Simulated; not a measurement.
One crystal and one scan (energy against volume) at two levels, PBE (plane waves to 420 eV, PAW, scalar-relativistic) and PBEsol (plane waves to 420 eV, PAW, scalar-relativistic), each from its own relaxed cell, both on a Γ-centred 8×8×8 k-mesh.

The crystal is hypothetical PbTe (zinc blende); the cell is scaled evenly about its relaxed volume V₀.

The energy includes the smearing's −TS. PbTe was placed on the zincblende prototype; in this space group it isn't among the measured cells at hand, so it is a hypothetical phase, unless it forms under other conditions; the measured ambient cells at hand have space group No. 225. PbTe was relaxed with its symmetry unable to fall. Spin-orbit coupling is left out, though Pb and Te are heavy. Both scans cover V/V₀ from 0.900 to 1.100.

```tsv
quantity	run 1	run 2
Lattice constant a (Å)	7.206	7.335
Pressure at the smallest volume (GPa)	3.6	3.2
Energy cost of the largest compression (meV/atom)	48	45
Energy cost of the largest expansion (meV/atom)	34	32
Bulk modulus B₀ (third-order Birch-Murnaghan fit) (GPa)	27.3	24.4
Pressure for 5 % compression (fit) (GPa)	1.6	1.4
```

Q: Which run is which level?

A: Run 2 is PBE, run 1 is PBEsol. PBE gives the higher value for: lattice constant a. PBE gives the lower value for: pressure at the smallest volume; energy cost of the largest compression; bulk modulus B₀.

(A scan under strain: stresses follow from slopes of the energy per volume, elastic moduli from its curvatures.)
